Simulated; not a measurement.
MgTe:
```cif
data_Mg2Te2
_chemical_formula_sum 'Mg2 Te2'
_space_group_name_H-M_alt 'P63mc'
_space_group_IT_number 186
_space_group_name_Hall 'P 6c -2c'
_cell_length_a 4.57661
_cell_length_b 4.57661
_cell_length_c 7.45604
_cell_angle_alpha 90.000
_cell_angle_beta 90.000
_cell_angle_gamma 120.000
loop_
_atom_site_label
_atom_site_type_symbol
_atom_site_symmetry_multiplicity
_atom_site_Wyckoff_symbol
_atom_site_fract_x
_atom_site_fract_y
_atom_site_fract_z
_atom_site_occupancy
Mg1 Mg 2 b 0.66667 0.33333 0.00068 1
Te1 Te 2 b 0.33333 0.66667 0.12452 1
```

Relaxed with r²SCAN.

**Question.** Decompose the optical modes at the zone centre into irreducible representations, and say which are infrared and Raman allowed.

**Answer.** Point group 6mm: Γ_opt = A1 + 2B1 + E1 + 2E2. Infrared: A1, E1. Raman: A1, E1, E2.

**Question.** Assign frequencies (DFPT, DFT-r²SCAN with PAW potentials; without the LO–TO term).

**Answer.** E2 42, B1 119, E2 233, A1 233, E1 238, B1 265 cm⁻¹.

Subscripts of B labels follow the axes of the standard setting.

Space group P6_3mc (wurtzite). Symmetry was held in the r²SCAN relaxation; of distortions, only those at the zone centre were tested. Spin–orbit coupling is left out wherever it is not named.

Potentials: the later of the program's two PAW sets.
